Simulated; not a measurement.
Input deck for the program, then the block of the output on the nuclei.

The cell is a computed structure from the Materials Project (it need not be an observed phase).

```yaml
crystal:
  lattice:
    - [5.4945088784, 0.0, 0.0]
    - [-0.4005300502, 5.506403186, 0.0]
    - [-2.4346835196, -2.4220543635, 7.101221107]
  atoms:
    - { symbol: Mg, position: [0.74618606, 0.39602658, 0.70598437] }
    - { symbol: Sb, position: [0.0092781, 0.98925688, 0.4985044] }
    - { symbol: Sb, position: [0.02330192, 0.03650513, 0.04259091] }
    - { symbol: P, position: [0.31422036, 0.60590123, 0.72566105] }
    - { symbol: P, position: [0.66562072, 0.39332596, 0.26791774] }
    - { symbol: O, position: [0.60125967, 0.68374691, 0.85480216] }
    - { symbol: O, position: [0.3153866, 0.31582469, 0.60971604] }
    - { symbol: O, position: [0.37463065, 0.30249542, 0.1582322] }
    - { symbol: O, position: [0.70602751, 0.68633933, 0.36860564] }
    - { symbol: O, position: [0.08242872, 0.92184773, 0.26940619] }
    - { symbol: O, position: [0.90642835, 0.0879579, 0.71526481] }
    - { symbol: O, position: [0.26493977, 0.76747472, 0.58736168] }
    - { symbol: O, position: [0.10924293, 0.61807567, 0.81952897] }
    - { symbol: O, position: [0.75762432, 0.26581796, 0.42791854] }
    - { symbol: O, position: [0.82342433, 0.3294039, 0.13369028] }
kpoints:
  mp_grid: { grid: [6, 6, 5] }
scf:
  occupations: { method: fermi_dirac, width: 0.05 }
hamiltonian:
  xc: pbe
  pseudopotentials: { kind: paw }
output:
  forces: true
  stress: true
  populations: true
  efg:
    quadrupole_moments_barn: { Mg: 0.1994, Sb: -0.543, O: -0.02558 }
    contact_densities: true
```

```sh
dft run input.yaml --threads 1 --pin off --max-ram 3072MiB --backend cpu --events-out ev --progress --plain --runs-dir out
```

Of the output, the block on the nuclei alone is shown; the set-up, the SCF iterations, energies, forces and stress are cut. One atom of each set with nearly equal values is shown.

```
--- PAW observables at the nuclei: V_zz in 10²¹ V/m², potentials from the cell's mean, atoms counted from 1 ---
  atom   1  Mg V_zz =    -2.639645   η = 0.8862   by run symmetry: allowed   C_q = -12.7270 MHz
            electrostatic potential = -1101.010925 V   contact ρ = 7796.075950 e/Å³
  atom   2  Sb V_zz =   -30.016955   η = 0.2635   by run symmetry: allowed   C_q = +394.1131 MHz
            electrostatic potential = -8402.868547 V   contact ρ = 1349974.317049 e/Å³
  atom   3  Sb V_zz =   -23.418886   η = 0.0693   by run symmetry: allowed   C_q = +307.4825 MHz
            electrostatic potential = -8403.620244 V   contact ρ = 1350227.968441 e/Å³
  atom   4  P  V_zz =    -3.632286   η = 0.4576   by run symmetry: allowed
            electrostatic potential = -1488.965910 V   contact ρ = 16008.076621 e/Å³
  atom   5  P  V_zz =    +1.496993   η = 0.7555   by run symmetry: allowed
            electrostatic potential = -1488.673010 V   contact ρ = 16007.555891 e/Å³
  atom   6  O  V_zz =    +8.902238   η = 0.4335   by run symmetry: allowed   C_q = -5.5062 MHz
            electrostatic potential = -620.913504 V   contact ρ = 2156.907307 e/Å³
  atom   7  O  V_zz =   +10.289320   η = 0.8304   by run symmetry: allowed   C_q = -6.3642 MHz
            electrostatic potential = -620.163368 V   contact ρ = 2156.697252 e/Å³
  atom   8  O  V_zz =   +11.860252   η = 0.1467   by run symmetry: allowed   C_q = -7.3358 MHz
            electrostatic potential = -620.676361 V   contact ρ = 2156.282107 e/Å³
  atom   9  O  V_zz =   +12.269188   η = 0.2911   by run symmetry: allowed   C_q = -7.5888 MHz
            electrostatic potential = -620.405807 V   contact ρ = 2156.495516 e/Å³
  atom  10  O  V_zz =   +14.971018   η = 0.3095   by run symmetry: allowed   C_q = -9.2599 MHz
            electrostatic potential = -620.944496 V   contact ρ = 2158.645492 e/Å³
  atom  11  O  V_zz =   +15.019602   η = 0.2609   by run symmetry: allowed   C_q = -9.2899 MHz
            electrostatic potential = -621.331206 V   contact ρ = 2158.537594 e/Å³
  atom  12  O  V_zz =   +12.980097   η = 0.2100   by run symmetry: allowed   C_q = -8.0285 MHz
            electrostatic potential = -620.305235 V   contact ρ = 2156.293852 e/Å³
  atom  13  O  V_zz =    +8.985193   η = 0.5150   by run symmetry: allowed   C_q = -5.5575 MHz
            electrostatic potential = -620.885754 V   contact ρ = 2156.629025 e/Å³
  atom  14  O  V_zz =   +10.770258   η = 0.6070   by run symmetry: allowed   C_q = -6.6616 MHz
            electrostatic potential = -620.151827 V   contact ρ = 2156.143699 e/Å³
  atom  15  O  V_zz =   +11.248691   η = 0.3300   by run symmetry: allowed   C_q = -6.9576 MHz
            electrostatic potential = -620.449455 V   contact ρ = 2156.797855 e/Å³
```

Hardware: 1 thread of Intel Xeon Processor @ 2.50GHz (Skylake/Cascade Lake) (x86_64; 62 cores open to the job, memory cap 3.0 GiB, no GPU), a shared host with a load of 0.9 a core. Wall time 5.1 min, CPU time 5 min, peak memory 1.1 GiB.

Without spin–orbit coupling (the program notes it for Sb) the gradients can shift by some per cent, and by up to a factor of two, as the program warns. With these PAW files V_zz is typically within 2 to 3 % of all-electron values, but misses above 10 % occur on Sb.
